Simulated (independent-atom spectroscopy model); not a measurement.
# Ion backscattering of Ba₃Cu₁₇AgP₆

Material: Ba₃Cu₁₇AgP₆, density 6.713 g/cm³ (from a DFT-relaxed cell). Calculated for a thin film: kinematic factor at the mean atomic weight, Rutherford cross section in the laboratory frame with L'Ecuyer screening, area = atoms × cross section. Energy loss, isotope splitting and nuclear resonances are left out, resolution is ideal, and atoms about as light as the ion give no peak.

Conditions: 2 MeV ⁴He ions, scattering angle 120°.

```csv
energy (keV),assignment,relative intensity,kinematic factor,cross section (b/sr)
1354,P,9.3,0.6770,0.508
1655,Cu,100.0,0.8276,1.92
1789,Ag,15.4,0.8946,5.04
1832,Ba,65.6,0.9162,7.14
```

Problem. How do the shares of the listed intensity compare with the atomic fractions?

Solution. Cu: 52.5 % of the intensity, 63.0 % of the atoms; Ba: 34.5 % of the intensity, 11.1 % of the atoms; Ag: 8.1 % of the intensity, 3.7 % of the atoms; P: 4.9 % of the intensity, 22.2 % of the atoms. The Rutherford cross section grows roughly as Z².
